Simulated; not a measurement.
Here is the system:

Y2In:
```yaml
crystal:
  lattice:
    - [5.39011, 0.00000, 0.00000]
    - [-2.69506, 4.66797, 0.00000]
    - [0.00000, 0.00000, 6.77246]
  atoms:
    - { symbol: Y, position: [0.00000, 0.00000, 0.00000] }
    - { symbol: Y, position: [0.00000, 0.00000, 0.50000] }
    - { symbol: Y, position: [0.33333, 0.66667, 0.75000] }
    - { symbol: Y, position: [0.66667, 0.33333, 0.25000] }
    - { symbol: In, position: [0.33333, 0.66667, 0.25000] }
    - { symbol: In, position: [0.66667, 0.33333, 0.75000] }
```
The run is spin-polarised.

This is the r²SCAN-relaxed structure.

Problem. All from r²SCAN (plane waves, PAW), unless another level is named. Estimate the magnetic order.

Solution. ferromagnetic.

Space group P6_3/mmc. The workflow started from a Materials Project entry (that database holds measured and hypothetical structures alike); the Crystallography Open Database files this formula in space group No. 194, but the cells were not matched. Whether it is the stable phase at ambient conditions was not checked. The cell was relaxed with r²SCAN under the symmetry of its start; whether a distortion lowers the energy is not shown. Magnetic state: ferromagnetic, chosen from 3 collinear starts compared on coarse meshes (ties went to the first, and starts can fall back to one state), not a proven ground state. Other orbital occupations within this spin state were not tried.

Potentials: the later of the program's two PAW sets.
